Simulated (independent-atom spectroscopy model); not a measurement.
# X-ray reflectivity of ZrO₂ / Pt / Ga₂O₃ / GaP / InP

Model calculation of the specular X-ray reflectivity by Parratt recursion with Névot-Croce roughness and Henke factors; no beam divergence or background; θ is the grazing angle of incidence, not 2θ. Photon energy 8047.8 eV; layers from the top.

```
layer  density (g/cm³)  thickness (nm)  roughness of its top (nm)
 ZrO₂             5.36            17.4                       0.22
   Pt            18.58            2.24                       0.75
Ga₂O₃             5.31            12.6                       0.17
  GaP             3.72            3.28                       0.33
  InP             4.81       substrate                       0.53
```

```
θ (°)  log₁₀ R
 0.08    -0.01
 0.11    -0.01
 0.14    -0.02
 0.17    -0.02
  0.2    -0.03
 0.23    -0.04
 0.26    -0.05
 0.29    -0.07
 0.32    -0.13
 0.35    -0.37
 0.38    -1.57
 0.41    -0.78
 0.44    -0.65
 0.47    -0.70
  0.5    -0.92
 0.53    -1.30
 0.56    -1.31
 0.59    -1.14
 0.62    -1.13
 0.65    -1.22
 0.68    -1.38
 0.71    -1.60
 0.74    -1.79
 0.77    -1.71
  0.8    -1.55
 0.83    -1.51
 0.86    -1.61
 0.89    -1.82
 0.92    -2.10
 0.95    -2.37
 0.98    -2.35
 1.01    -2.14
 1.04    -1.99
 1.07    -1.97
  1.1    -2.10
 1.13    -2.36
 1.16    -2.72
 1.19    -2.92
 1.22    -2.78
 1.25    -2.59
```

The reflectivity stays below one half from 0.35° on. Away from its ends the grid shows 5 minima deeper than 0.02 in log₁₀ R, and log₁₀ R is -2.6 at 1.25°.
